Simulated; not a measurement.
InAg2 (cubic Laves (MgCu2 type), Fd-3m), the unnamed program at the PBEsol level (PAW), all energies at zero smearing, with the estimated change up to a 700 eV cutoff added, with one set of potentials and settings (totals compare only within such a set). Cell of 6 atoms (4 Ag, 2 In): -41140.042 eV.

| element | reference phase | E (eV/atom) |
|---|---|---|
| Ag | P6_3/mmc, 4 atoms in the cell | -7522.3024 |
| In | I4/mmm, 1 atoms in the cell | -5525.4724 |

Formation energy per atom, worked out: (-41140.042 − 4×(-7522.3024) − 2×(-5525.4724))/6 = 0.019 eV/atom (2 kJ per mol of atoms), at 0 K, without zero-point energy or fitted corrections.

A made-up cell: these elements were put on the sites of a structure type; neither database checked (COD, Materials Project) lists it. Whether it is the stable phase at ambient conditions was not checked. Symmetry was held in the PBEsol relaxation. At this level the phase is dynamically unstable (imaginary phonons). No spin polarisation was allowed. The references are the lowest solids computed at this level, not always the standard phases.

Potentials: the earlier of the program's two PAW sets. The files were generated under PBE; for other functionals the program regenerates the frozen cores, and for LDA and PBEsol the local potential too.
